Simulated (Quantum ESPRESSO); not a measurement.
# YF3: field gradients at the nuclei

```
CELL_PARAMETERS angstrom
      6.75934     0.00000     0.00000
     -3.37967     5.85376     0.00000
      0.00000     0.00000     6.94432
ATOMIC_POSITIONS crystal
  Y  0.65451 0.00000 0.75000
  Y  0.34549 0.00000 0.25000
  Y  0.00000 0.65451 0.75000
  Y  0.00000 0.34549 0.25000
  Y  0.34549 0.34549 0.75000
  Y  0.65451 0.65451 0.25000
  F  0.30688 0.93316 0.92112
  F  0.69312 0.06684 0.07888
  F  0.06684 0.37372 0.92112
  F  0.93316 0.62628 0.07888
  F  0.62628 0.69312 0.92112
  F  0.37372 0.30688 0.07888
  F  0.93316 0.30688 0.57888
  F  0.06684 0.69312 0.42112
  F  0.37372 0.06684 0.57888
  F  0.62628 0.93316 0.42112
  F  0.69312 0.62628 0.57888
  F  0.30688 0.37372 0.42112
  F  0.66667 0.33333 0.81799
  F  0.33333 0.66667 0.18201
  F  0.33333 0.66667 0.68201
  F  0.66667 0.33333 0.31799
  F  0.00000 0.00000 0.75000
  F  0.00000 0.00000 0.25000
```
Geometry: a computed entry of the Materials Project; it was not checked against measured cells. It is YF3 in P-3c1; whether this form has been observed was not checked. Stability against distortions was not tested. The run has no spin polarisation.

Principal values are ordered |Vxx| ≤ |Vyy| ≤ |Vzz|, η = (Vxx − Vyy)/Vzz, and C_Q = eQVzz/h is given by its size. Cores are frozen. Against all-electron runs on small test molecules, this scheme's |Vzz| missed by −6 to +4 % (−29 % in KF) on F. Y had no test against all-electron runs. Where η passes 0.9 the sign of Vzz means little.

Question: What do the calculations give at each independent site (field gradients by a PBE PAW density (pw.x of a modified build of Quantum ESPRESSO, JTH datasets) with the all-electron reconstruction of Petrilli and co-workers, 22.5 Ha, k-mesh 4×4×4 through Γ)?

Answer: 
| site | site symmetry | Vzz (10²¹ V/m²) | η_Q | ∣C_Q∣ (MHz) |
|---|---|---|---|---|
| Y (atoms 1, 2, 3, 4, 5, 6) | 2 | -3.12 | 0.92 | – |
| F1 (atoms 7, 8, 9, 10, 11, 12, …) | 1 | -3.70 | 0.42 | – |
| F2 (atoms 19, 20, 21, 22) | 3 | -5.52 | 0.00 | – |
| F3 (atoms 23, 24) | 32 | -4.16 | 0.00 | – |
